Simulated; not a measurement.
Problem. Si₃N₄ in space group Fd-3m (No. 227; Si on 16c, Si on 8b, N on 32e) is relaxed with the unnamed program at the r²SCAN level (PAW). What lattice parameters of the conventional cell result?

Solution. a = 7.730 Å.

Problem. Give the free coordinates with the occupied sites.

Solution. In one choice of origin and axes:

```json
[
 {"atom": "Si", "site": "16c", "symmetry": ".-3m", "x": "0.1250", "y": "0.1250", "z": "0.1250"},
 {"atom": "Si", "site": "8b", "symmetry": "-43m", "x": "0.5000", "y": "0.5000", "z": "0.5000"},
 {"atom": "N", "site": "32e", "symmetry": ".3m", "x": "0.3676", "y": "0.3676", "z": "0.3676"}
]
```

Problem. Is it a metal or does it have a gap at this level?

Solution. A gap of 4.03 eV.

The cell was relaxed with r²SCAN under the symmetry of its start; of distortions, only those at the zone centre were tested.

Potentials: the earlier of the program's two PAW sets.
